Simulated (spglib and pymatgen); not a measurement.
## BaGaSiH: a form to analyse

A powder of BaGaSiH is trigonal.

Simulated powder pattern, Cu Kα, λ = 1.54184 Å (kinematic, ideal powder, no thermal factors, no anomalous dispersion; the 18 strongest lines at most, above 1 %, up to 2θ = 90°):

```json
[
 {"2θ (°)": "24.02", "I/Imax (%)": "19"},
 {"2θ (°)": "29.45", "I/Imax (%)": "100"},
 {"2θ (°)": "33.93", "I/Imax (%)": "16"},
 {"2θ (°)": "42.00", "I/Imax (%)": "12"},
 {"2θ (°)": "42.26", "I/Imax (%)": "30"},
 {"2θ (°)": "49.20", "I/Imax (%)": "2.8"},
 {"2θ (°)": "52.34", "I/Imax (%)": "20"},
 {"2θ (°)": "55.26", "I/Imax (%)": "23"},
 {"2θ (°)": "57.97", "I/Imax (%)": "14"},
 {"2θ (°)": "61.10", "I/Imax (%)": "3.9"},
 {"2θ (°)": "69.45", "I/Imax (%)": "17"},
 {"2θ (°)": "74.31", "I/Imax (%)": "6.6"},
 {"2θ (°)": "76.56", "I/Imax (%)": "3.3"},
 {"2θ (°)": "77.10", "I/Imax (%)": "4.0"},
 {"2θ (°)": "77.27", "I/Imax (%)": "4.9"},
 {"2θ (°)": "86.61", "I/Imax (%)": "4.7"},
 {"2θ (°)": "87.13", "I/Imax (%)": "6.5"},
 {"2θ (°)": "89.40", "I/Imax (%)": "8.5"}
]
```

### Question
What lattice and cell parameters give these lines?

### Answer
Centring P, a = b = 4.2772 Å, c = 5.2847 Å, α = β = 90.00°, γ = 120.00°. Lines: 24.02° (1 0 -1 0), 29.45° (0 1 -1 1)+(1 0 -1 1), 33.93° (0002), 42.00° (1 0 -1 2)+(0 1 -1 2), 42.26° (1 1 -2 0), 49.20° (2 0 -2 0), 52.34° (2 0 -2 1)+(0 2 -2 1), 55.26° (1 1 -2 2), 57.97° (0 1 -1 3)+(1 0 -1 3), 61.10° (0 2 -2 2)+(2 0 -2 2), 69.45° (1 2 -3 1)+(2 1 -3 1), 74.31° (2 0 -2 3)+(0 2 -2 3), 76.56° (1 0 -1 4)+(0 1 -1 4), 77.10° (2 1 -3 2)+(1 2 -3 2), 77.27° (3 0 -3 0), 86.61° (1 1 -2 4), 87.13° (3 0 -3 2)+(0 3 -3 2), 89.40° (1 2 -3 3)+(2 1 -3 3). The structure behind the pattern has space group P3m1 (No. 156); the lines alone need not fix it.

Coordinates from mp-1008506 of the Materials Project (computed, not measured). Worked out with spglib and pymatgen to 0.01 Å.
